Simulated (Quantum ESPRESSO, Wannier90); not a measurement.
## Wannier functions of ZrCl2 (R3m)

Cell from Materials Project (mp-23162), symmetrised, no further relaxation. COD (Crystallography Open Database) has an entry of this formula and space group (matched by these alone). Level: PBEsol, no spin polarisation, no spin-orbit coupling; pw.x of Quantum ESPRESSO at 53 Ry with PseudoDojo potentials, 10×10×10 k-points, Wannier90. Density: 10×10×10 mesh, cold smearing 0.01 Ry. The cell is built of weakly bound layers, chains or molecules, whose nearest atoms lie 3.79 Å apart. Database cells relaxed without dispersion often hold them too far apart, which can enlarge gaps and weakens couplings between them; spacing and stacking were not compared with the measured crystal.

On the energy scale of pw.x, whose zero is arbitrary, the valence-band maximum lies at 8.95 eV.

Input w.win:

```
num_bands = 13
num_wann = 11
exclude_bands = 1-6,20-27
num_iter = 800
conv_tol = 1.0e-6
conv_window = 4
dis_num_iter = 1000
dis_conv_tol = 1.0e-6
dis_froz_max = 11.07
write_hr = true
write_u_matrices = true
begin projections
Zr: d
Cl: p
end projections
begin unit_cell_cart
ang
   -1.7024050097    2.9486519719    0.0000000000
   -3.4048100195    0.0000000000    0.0000000000
   -1.7024050097    0.9828839906    6.6589270000
end unit_cell_cart
begin atoms_frac
Zr   0.0000700000  0.0000700000 -0.0002100000
Cl   0.4191130000  0.4191130000 -0.2573390000
Cl   0.2477100000  0.2477100000  0.2568700000
end atoms_frac
mp_grid = 10 10 10
begin kpoints
0.0000000000 0.0000000000 0.0000000000
0.0000000000 0.0000000000 0.1000000000
0.0000000000 0.0000000000 0.2000000000
... (997 more lines: the 10x10x10 mesh through Gamma)
end kpoints
```

Input of pw2wannier90.x that gives the overlap and projection files (equivalent; here they were cut from one run over all bands):

```
&inputpp
  outdir = './out'
  prefix = 'pwscf'
  seedname = 'w'
  write_amn = .true.
  write_mmn = .true.
/
```

Output w.wout (banner and timings cut):

```
                                    ------
                                    SYSTEM
                                    ------

                              Lattice Vectors (Ang)
                    a_1    -1.702405   2.948652   0.000000
                    a_2    -3.404810   0.000000   0.000000
                    a_3    -1.702405   0.982884   6.658927

                   Unit Cell Volume:      66.85296  (Ang^3)

                        Reciprocal-Space Vectors (Ang^-1)
                    b_1     0.000000   2.130867  -0.314524
                    b_2    -1.845385  -1.065434  -0.314524
                    b_3     0.000000   0.000000   0.943573

 *----------------------------------------------------------------------------*
 |   Site       Fractional Coordinate          Cartesian Coordinate (Ang)     |
 +----------------------------------------------------------------------------+
 | zr   1   0.00007   0.00007  -0.00021   |   -0.00000   0.00000  -0.00140    |
 | cl   1   0.41911   0.41911  -0.25734   |   -1.70241   0.98288  -1.71360    |
 | cl   2   0.24771   0.24771   0.25687   |   -1.70241   0.98288   1.71048    |
 *----------------------------------------------------------------------------*
                                ------------
                                K-POINT GRID
                                ------------

             Grid size = 10 x 10 x 10      Total points = 1000

 *---------------------------------- MAIN ------------------------------------*
 |  Number of Wannier Functions               :                11             |
 |  Number of Objective Wannier Functions     :                11             |
 |  Number of input Bloch states              :                13             |
 |  Output verbosity (1=low, 5=high)          :                 1             |
 |  Timing Level (1=low, 5=high)              :                 1             |
 |  Optimisation (0=memory, 3=speed)          :                 3             |
 |  Length Unit                               :               Ang             |
 |  Post-processing setup (write *.nnkp)      :                 F             |
 |  Using Gamma-only branch of algorithms     :                 F             |
 *----------------------------------------------------------------------------*
 *------------------------------- WANNIERISE ---------------------------------*
 |  Total number of iterations                :               800             |
 |  Number of CG steps before reset           :                 5             |
 |  Trial step length for line search         :             2.000             |
 |  Convergence tolerence                     :         0.100E-05             |
 |  Convergence window                        :                 4             |
 |  Iterations between writing output         :                 1             |
 |  Iterations between backing up to disk     :               100             |
 |  Write r^2_nm to file                      :                 F             |
 |  Write xyz WF centres to file              :                 F             |
 |  Write on-site energies <0n|H|0n> to file  :                 F             |
 |  Use guiding centre to control phases      :                 F             |
 |  Use phases for initial projections        :                 F             |
 *----------------------------------------------------------------------------*
 *------------------------------- DISENTANGLE --------------------------------*
 |  Using band disentanglement                :                 T             |
 |  Total number of iterations                :              1000             |
 |  Mixing ratio                              :             0.500             |
 |  Convergence tolerence                     :         1.000E-06             |
 |  Convergence window                        :                 3             |
 *----------------------------------------------------------------------------*
 *-------------------------------- PLOTTING ----------------------------------*
 |  Plotting Hamiltonian in WF basis          :                 T             |
 *----------------------------------------------------------------------------*

       ... (k-mesh section left out)

 Starting a new Wannier90 calculation ...

 Reading overlaps from w.mmn

 Reading projections from w.amn

 *------------------------------- DISENTANGLE --------------------------------*
 +----------------------------------------------------------------------------+
 |                              Energy  Windows                               |
 |                              ---------------                               |
 |                   Outer:    1.47320  to   15.82030  (eV)                   |
 |                   Inner:    1.47320  to   11.07000  (eV)                   |
 +----------------------------------------------------------------------------+
   Number of target bands to extract:   11

                   Unitarised projection of Wannier functions
                   ------------------------------------------
   A_mn = <psi_m|g_n> --> S = A.A^+ --> U = S^-1/2.A
   In dis_project... done
   Using an inner window (linner = T)
   In dis_proj_froz... done

                   Extraction of optimally-connected subspace
                   ------------------------------------------
 +---------------------------------------------------------------------+<-- DIS
 |  Iter     Omega_I(i-1)      Omega_I(i)      Delta (frac.)           |<-- DIS
 +---------------------------------------------------------------------+<-- DIS
       1      20.25467501      19.82958051       2.144E-02    <-- DIS
       2      19.92591534      19.68502543       1.224E-02    <-- DIS
       3      19.76744572      19.58101502       9.521E-03    <-- DIS
       4      19.64277078      19.50165211       7.236E-03    <-- DIS
       5      19.54613617      19.43984172       5.468E-03    <-- DIS
       6      19.47120772      19.39100606       4.136E-03    <-- DIS
       ... (lines left out)
      50      19.15122325      19.15120747       8.240E-07    <-- DIS
      51      19.15102293      19.15101057       6.457E-07    <-- DIS
      52      19.15083764      19.15082850       4.771E-07    <-- DIS

             <<<      Delta < 1.000E-06  over  3 iterations     >>>
             <<< Disentanglement convergence criteria satisfied >>>

        Final Omega_I    19.15082850 (Ang^2)

 +----------------------------------------------------------------------------+

 Writing checkpoint file w.chk... done

 *------------------------------- WANNIERISE ---------------------------------*
 +--------------------------------------------------------------------+<-- CONV
 | Iter  Delta Spread     RMS Gradient      Spread (Ang^2)            |<-- CONV
 +--------------------------------------------------------------------+<-- CONV

 ------------------------------------------------------------------------------
 Initial State
  WF centre and spread    1  ( -0.000000,  0.000000, -0.000959 )     2.40521601
  WF centre and spread    2  ( -0.000000, -0.007838, -0.002337 )     2.36927000
  WF centre and spread    3  ( -0.000000,  0.007814, -0.002338 )     2.36927259
  WF centre and spread    4  ( -0.000000,  0.139533, -0.001003 )     2.42015563
  WF centre and spread    5  ( -0.000000, -0.139828, -0.001015 )     2.42015466
  WF centre and spread    6  ( -1.702404,  0.982884, -1.729998 )     1.49159209
  WF centre and spread    7  ( -1.702404,  0.968574, -1.687200 )     1.34855985
  WF centre and spread    8  ( -1.702404,  0.997283, -1.687200 )     1.34856299
  WF centre and spread    9  ( -1.702405,  0.982884,  1.725354 )     1.50229986
  WF centre and spread   10  ( -1.702405,  0.969183,  1.684150 )     1.34725331
  WF centre and spread   11  ( -1.702405,  0.996680,  1.684150 )     1.34725462
  Sum of centres and spreads (-10.214430,  5.897169, -0.018395 )    20.36959161

      0     0.204E+02     0.0000000000       20.3695916100  <-- CONV
        O_D=      0.0560863 O_OD=      1.1626768 O_TOT=     20.3695916 <-- SPRD
 ------------------------------------------------------------------------------
      1    -0.337E-01     0.1020555686       20.3359190866  <-- CONV
        O_D=      0.0542427 O_OD=      1.1308479 O_TOT=     20.3359191 <-- SPRD
      2    -0.209E-01     0.1284780773       20.3150285152  <-- CONV
        O_D=      0.0539858 O_OD=      1.1102142 O_TOT=     20.3150285 <-- SPRD
      3    -0.160E-01     0.0993952296       20.2989919478  <-- CONV
        O_D=      0.0538611 O_OD=      1.0943023 O_TOT=     20.2989919 <-- SPRD
      4    -0.122E-01     0.0889774652       20.2867909462  <-- CONV
        O_D=      0.0539352 O_OD=      1.0820273 O_TOT=     20.2867909 <-- SPRD
      5    -0.100E-01     0.0823664336       20.2767489347  <-- CONV
        O_D=      0.0543474 O_OD=      1.0715730 O_TOT=     20.2767489 <-- SPRD
       ... (lines left out)
    100    -0.139E-05     0.0008783046       20.2495933777  <-- CONV
        O_D=      0.0550659 O_OD=      1.0436990 O_TOT=     20.2495934 <-- SPRD
       ... (lines left out)
    133    -0.797E-06     0.0008261555       20.2495522954  <-- CONV
        O_D=      0.0550501 O_OD=      1.0436737 O_TOT=     20.2495523 <-- SPRD
    134    -0.975E-06     0.0008401132       20.2495513205  <-- CONV
        O_D=      0.0550503 O_OD=      1.0436725 O_TOT=     20.2495513 <-- SPRD
    135    -0.970E-06     0.0006577793       20.2495503507  <-- CONV
        O_D=      0.0550506 O_OD=      1.0436712 O_TOT=     20.2495504 <-- SPRD
             <<<     Delta < 1.000E-06  over  4 iterations     >>>
             <<< Wannierisation convergence criteria satisfied >>>
 Final State
  WF centre and spread    1  (  0.000000, -0.000743, -0.000505 )     2.40038326
  WF centre and spread    2  (  0.000000, -0.005744, -0.002600 )     2.37250705
  WF centre and spread    3  ( -0.000000,  0.005833, -0.002588 )     2.37221799
  WF centre and spread    4  (  0.000000,  0.157729, -0.000862 )     2.42479871
  WF centre and spread    5  (  0.000000, -0.155895, -0.000870 )     2.42707591
  WF centre and spread    6  ( -1.702405,  0.982384, -1.733544 )     1.44219532
  WF centre and spread    7  ( -1.702405,  0.965153, -1.688912 )     1.34082462
  WF centre and spread    8  ( -1.702405,  1.000787, -1.688914 )     1.34066386
  WF centre and spread    9  ( -1.702405,  0.982439,  1.728898 )     1.44665079
  WF centre and spread   10  ( -1.702405,  0.965831,  1.685756 )     1.34118950
  WF centre and spread   11  ( -1.702405,  1.000041,  1.685757 )     1.34104335
  Sum of centres and spreads (-10.214430,  5.897817, -0.018384 )    20.24955035

         Spreads (Ang^2)       Omega I      =    19.150828504
        ================       Omega D      =     0.055050598
                               Omega OD     =     1.043671248
    Final Spread (Ang^2)       Omega Total  =    20.249550351
```
